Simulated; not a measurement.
Li2Ga in space group Cmcm (No. 63; Li on 4c, Li on 4c, Ga on 4c), the unnamed program at the PBE level (PAW), all energies at zero smearing, with the estimated change up to a 700 eV cutoff added, with one set of potentials and settings (totals compare only within such a set). Cell of 6 atoms (4 Li, 2 Ga): -8386.615 eV.

```csv
element,reference phase,E (eV/atom)
Li,"Fm-3m, 1 atoms in the cell",-204.6902
Ga,"Cmce, 4 atoms in the cell",-3783.0209
```

Formation energy per atom, worked out: (-8386.615 − 4×(-204.6902) − 2×(-3783.0209))/6 = -0.302 eV/atom (-29 kJ per mol of atoms), at 0 K, without zero-point energy or fitted corrections.

The first step of the workflow began from a Materials Project structure, measured or hypothetical; the Crystallography Open Database files this formula in space group No. 63, but the cells were not matched. Its standing as an ambient phase is unchecked. The PBE relaxation kept the symmetry of its start; of distortions, only those at the zone centre were tested. The references are the lowest solids computed at this level, not always the standard phases.

Potentials: the later of the program's two PAW sets.
